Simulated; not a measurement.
NbN (rock salt) is sheared across one {100} plane: the third cell vector gains the shift, so faults repeat every 6.6 Å. The cut lies between planes 2.19 Å apart; the cell height is held.

```
CELL_PARAMETERS angstrom
      3.09719     0.00000     0.00000
      0.00000     3.09719     0.00000
      1.54859     1.54859     6.57013
ATOMIC_POSITIONS crystal
  N  0.00000 0.00000 0.83333
  N  0.33333 0.33333 0.16667
  N  0.66667 0.66667 0.50000
  Nb 0.50000 0.50000 0.83333
  Nb 0.83333 0.83333 0.16667
  Nb 0.16667 0.16667 0.50000
```

In-plane vectors a = (3.097, 0.000) Å, b = (0.000, 3.097) Å, area 9.59 Å². The shift is x·a + y·b, and the map repeats with period 1 in x and y. The shift is rigid: no atom relaxes. γ = [E(shift) − E(0)] / area.

These are PBEsol (plane waves to 420 eV, PAW, scalar-relativistic) values and carry that method's errors. k mesh 13×13×13 (Γ-centred), Fermi-Dirac smearing 0.05 eV. E is the zero-smearing estimate. Compression counts positive. Points where atoms come too close for the PAW data are left out (x in tables, blank in figures). With partly filled bands, the k mesh leaves noise in γ, roughly 0.02 J/m² as judged from a few cases. Faults lie only 6.6 Å apart, and holding the cell height and the atoms raises γ above its relaxed value. NbN is run without spin polarisation. NbN was relaxed with its symmetry unable to fall. This is a high-temperature form of NbN. γ is measured from zero shift.

γ (J/m²), with x across and y down:

```tsv
y \ x	0.000	0.167	0.333	0.500	0.667	0.833
0.000	0.00	0.32	1.70	2.73	1.70	0.32
0.167	0.32	0.96	2.95	x	2.95	0.96
0.333	1.70	2.95	x	x	x	2.95
0.500	2.73	x	x	x	x	x
0.667	1.70	2.95	x	x	x	2.95
0.833	0.32	0.96	2.95	x	2.95	0.96
```

σ normal to the fault (GPa), with x across and y down:

```tsv
y \ x	0.000	0.167	0.333	0.500	0.667	0.833
0.000	0.1	-2.2	5.2	16.3	5.2	-2.2
0.167	-2.2	2.1	19.5	x	19.5	2.1
0.333	5.2	19.5	x	x	x	19.5
0.500	16.3	x	x	x	x	x
0.667	5.2	19.5	x	x	x	19.5
0.833	-2.2	2.1	19.5	x	19.5	2.1
```

Summary:

Local minima besides zero shift: no grid point is one
Highest γ on the easiest grid path from zero shift to a (an upper estimate of the barrier on so coarse a grid): 2.73 J/m²
Lowest place on the grid: x = 0.000, y = 0.000 (0.00 J/m²)

(The slope of γ gives the shear force per area between the displaced halves; near zero shift its curvature is an elastic stiffness.)
